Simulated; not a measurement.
Sb₂Os in space group Pnnm (No. 58; Sb on 4g, Os on 2a) is relaxed with the unnamed program at the r²SCAN level (PAW). What lattice parameters of the conventional cell result?

a = 5.967 Å, b = 6.723 Å, c = 3.243 Å.

Give the free coordinates with the occupied sites.

In one choice of origin and axes:

| atom | site | symmetry | x | y | z |
|---|---|---|---|---|---|
| Sb | 4g | ..m | 0.1819 | 0.3589 | 0.0000 |
| Os | 2a | ..2/m | 0.0000 | 0.0000 | 0.0000 |

Is it a metal or does it have a gap at this level?

A gap of 0.50 eV, indirect.

The first step of the workflow began from a Materials Project structure, measured or hypothetical; the Crystallography Open Database files this formula in space group No. 58, but the cells were not matched. Whether it is the stable phase at ambient conditions was not checked. Symmetry was held in the r²SCAN relaxation; its stability against distortions is not shown here. The run is not spin-polarised. Spin–orbit coupling is left out wherever it is not named.

Potentials: the later of the program's two PAW sets.
